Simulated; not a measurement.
Input:

CaF$_{2}$:
```
CaF2
1.0
    0.00000     2.73413     2.73413
    2.73413     0.00000     2.73413
    2.73413     2.73413     0.00000
Ca F
1 2
Direct
  0.00000   0.00000   0.00000
  0.75000   0.75000   0.75000
  0.25000   0.25000   0.25000
```

This is the HSE06-relaxed structure.

Task: All from the unnamed program at the HSE06 level (PAW), unless another level is named. Estimate the band gap.

Result: 9.34 eV (indirect).

Task: And the smallest direct gap on the standard path?

Result: 9.61 eV.

Task: Predict the valence-band maximum.

Result: at X.

Task: And the conduction-band minimum?

Result: at Γ.

Space group Fm-3m (fluorite). Symmetry was held in the HSE06 relaxation. The hybrid was solved on a coarse mesh, the path and, where they were found, the r²SCAN edge points; its band edges are the extreme levels among these.

Potentials: the earlier of the program's two PAW sets. The files were generated under PBE; for other functionals the program regenerates the frozen cores, and for LDA and PBEsol the local potential too.
